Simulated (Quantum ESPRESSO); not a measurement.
Quadrupole interaction in SrBr$_{2}$

```xyz
6
Lattice="7.1082 0.0000 0.0000 0.0000 7.1082 0.0000 0.0000 0.0000 4.6756" Properties=species:S:1:pos:R:3 pbc="T T T"
Sr     0.0000     0.0000     0.0000
Sr     3.5541     3.5541     2.3378
Br     2.1598     2.1598     0.0000
Br     4.9484     4.9484     0.0000
Br     1.3943     5.7139     2.3378
Br     5.7139     1.3943     2.3378
```
The geometry is a computed Materials Project entry, not a measured one. It is SrBr2 in P4₂/mnm; whether this form has been observed was not checked. Stability against distortions was not tested.

Convention: |Vzz| is the largest principal value, η_Q = (Vxx − Vyy)/Vzz, |C_Q| = |eQVzz/h|. Cores are frozen. Against all-electron runs on small test molecules, this scheme's |Vzz| missed by −5 % on Br. Sr had no test against all-electron runs. Where η passes 0.9 the sign of Vzz means little.

Quadrupole moments taken as inputs (sizes, barn, from the tables of PySCF and pymatgen): ⁸⁷Sr 0.305, ⁷⁹Br 0.313.

### Question
What do the calculations give at each independent site (field gradients by a PBE PAW density (pw.x of a modified build of Quantum ESPRESSO, JTH datasets) with the all-electron reconstruction of Petrilli and co-workers, 20 Ha, k-mesh 3×3×5 through Γ)?

### Answer
```
site                   site symmetry  Vzz (10²¹ V/m²)   η_Q  ∣C_Q∣ (MHz)
---------------------  -------------  ---------------  ----  -----------
Sr (atoms 1, 2)                  mmm            -1.63  0.92  12.0 (⁸⁷Sr)
Br (atoms 3, 4, 5, 6)            m2m            -9.49  0.44  71.8 (⁷⁹Br)
```
